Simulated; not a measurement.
**Question.** Name crystals whose computed values (PBEsol (plane waves, PAW)) fall in these windows: highest Γ mode, no LO–TO term (cm⁻¹) 140 to 180; B₀ by P(V) fit (GPa) 87 to 120; G_Hill (GPa) 32 to 38.

**Answer.** 

| crystal | highest Γ mode, no LO–TO term (cm⁻¹) | B₀ by P(V) fit (GPa) | G_Hill (GPa) |
|---|---|---|---|
| GaP, rock salt | 161 | 99.8 | 35.9 |
Others may fit too.

Typed or built starts, not in the databases checked: GaP, rock salt. Not the usual ambient phase: GaP, rock salt. The cell was relaxed under the symmetry of its start. Scalar-relativistic: spin–orbit coupling is off unless named, which matters more the heavier the elements.

Potentials: the earlier of the program's two PAW sets. The files were generated under PBE; for other functionals the program regenerates the frozen cores, and for LDA and PBEsol the local potential too.
